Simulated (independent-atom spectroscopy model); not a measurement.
# X-ray reflectivity of Cr / GaP / MgO

Model calculation of the specular X-ray reflectivity by Parratt recursion with Névot-Croce roughness and Henke factors; no beam divergence or background; θ is the grazing angle of incidence, not 2θ. Photon energy 17479.3 eV; layers from the top.

```tsv
layer	density (g/cm³)	thickness (nm)	roughness of its top (nm)
Cr	6.83	4.87	0.46
GaP	3.98	26.6	0.7
MgO	3.58	substrate	0.76
```

(θ (°), log₁₀ R): (0.060, -0.01), (0.070, -0.01), (0.080, -0.01), (0.090, -0.02), (0.100, -0.02), (0.110, -0.03), (0.120, -0.04), (0.130, -0.15), (0.140, -0.33), (0.150, -0.47), (0.160, -0.55), (0.170, -0.64), (0.180, -0.75), (0.190, -0.85), (0.200, -0.93), (0.210, -1.00), (0.220, -1.09), (0.230, -1.19), (0.240, -1.29), (0.250, -1.38), (0.260, -1.45), (0.270, -1.54), (0.280, -1.64), (0.290, -1.74), (0.300, -1.85), (0.310, -1.95), (0.320, -2.04), (0.330, -2.13), (0.340, -2.24), (0.350, -2.37), (0.360, -2.50), (0.370, -2.61), (0.380, -2.71), (0.390, -2.82), (0.400, -2.94), (0.410, -3.07), (0.420, -3.19), (0.430, -3.27), (0.440, -3.32), (0.450, -3.36)

The reflectivity stays below one half from 0.14° on. Away from its ends the grid shows no minima deeper than 0.02 in log₁₀ R, and log₁₀ R is -3.4 at 0.45°.
